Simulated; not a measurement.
# K4ZnP2: a bulk modulus from differences

The cell was found by a structure search, and a cell as deposited in COD relaxes into it.

Computed with DFT PBE, scalar-relativistic, plane waves, PAW. The final run on the 7-atom cell used 420 eV, a Γ-centred 6×6×6 mesh, 0.02 eV smearing and no spin polarisation.

```
CELL_PARAMETERS angstrom
2.83644 1.63762 8.76089
-2.83644 1.63762 8.76089
0.00000 -3.27524 8.76089
ATOMIC_POSITIONS crystal
K 0.20863 0.20863 0.20863
K 0.79137 0.79137 0.79137
K 0.38610 0.38610 0.38610
K 0.61390 0.61390 0.61390
Zn 0.00000 0.00000 0.00000
P 0.08453 0.08453 0.08453
P 0.91547 0.91547 0.91547
```

The cell was set to several volumes, with shape and atoms relaxed at each where symmetry leaves them free. Pressure is positive in compression, and energies count from the lowest row.

| row | V (Å³/atom) | P (GPa) | ΔE (meV/atom) | gap on mesh (eV) |
| --- | --- | --- | --- | --- |
| 1 | 30.695 | 2.86 | 33.7 | 1.26 |
| 2 | 31.742 | ? | ? | ? |
| 3 | 32.788 | 1.21 | 7.6 | 1.10 |
| 4 | 33.834 | 0.57 | 1.9 | 1.02 |
| 5 | 34.881 | 0.02 | 0.0 | 0.95 |
| 6 | 35.927 | -0.45 | 1.4 | 0.88 |
| 7 | 36.974 | -0.84 | 5.7 | 0.82 |
| 8 | 38.369 | -1.28 | 15.0 | 0.73 |

**Question.** Find B = −V·ΔP/ΔV from rows 4 and 6 and from rows 1 and 3, and from the two its slope B′ and its value B0 at zero pressure.

**Answer.** Rows 4 and 6 give −(33.834 + 35.927)/2 × (-0.45 − (0.57))/(35.927 − 33.834) = 17.0 GPa at a mean pressure of 0.06 GPa. Rows 1 and 3 give −(30.695 + 32.788)/2 × (1.21 − (2.86))/(32.788 − 30.695) = 25.0 GPa at a mean pressure of 2.04 GPa. So B′ = (25.0 − 17.0)/(2.04 − (0.06)) = 4.04 and B0 = 17.0 − 4.04 × (0.06) = 16.8 GPa. A third-order Birch–Murnaghan fit to all the energies gives B0 = 16.8 GPa and B′ = 4.3.

**Question.** Estimate the pressure and energy of row 2.

**Answer.** From row 5, V0 = 34.881 × (1 + (0.02)/16.8) = 34.923 Å³/atom. Murnaghan's form P = (B0/B′)·[(V0/V)^B′ − 1] gives (16.8/4.04) × [(34.923/31.742)^4.04 − 1] = 1.96 GPa; the computed pressure is 1.97 GPa, so the estimate is off by -0.01 GPa. The work of compression from row 3, with the mean of the two pressures, gives ΔE = 7.6 + (1.96 + 1.21)/2 × (32.788 − 31.742)/160.2 × 1000 = 17.9 meV/atom (1 eV/Å³ = 160.2 GPa); the computed value is 18.0 meV/atom.

**Question.** Fit the gap against pressure through the other rows and estimate it at the computed pressure of row 2.

**Answer.** Over the 7 rows the mean pressure is 0.2986 GPa and the mean gap is 0.966 eV. The sums of products of deviations are S_xx = 11.89 and S_xy = 1.497, so the slope is 1.497/11.89 = 0.1259 (r = 0.99, rms misfit 0.02 eV). At 1.97 GPa the line gives 0.966 + (0.1259) × (1.97 − 0.2986) = 1.18 eV. The computed value is 1.18 eV, so the line is off by 0.00 eV, no more than the largest miss among the fitted rows (0.04 eV).

Kohn–Sham gaps at this level usually fall short of measured ones. All volumes keep the k mesh of the relaxed cell. A later test with randomly moved atoms came back to the same energy, though modes that don't fit the test's cell weren't probed.

Wall time of the runs with 7 atoms in the input, where recorded: PBE fixed-volume relaxation (7 runs), 48 to 60 s each; PBE cell relaxation (4 runs), 32 to 92 s each. They ran on one thread of Arm Neoverse V2. Launch command: `dft run input.yaml --threads 1 --pin off --max-ram 2560MiB --backend cpu --events-out ev --progress --plain --runs-dir out`. Each time covers all that its run computed. The hosts were shared, and the program was a development build.
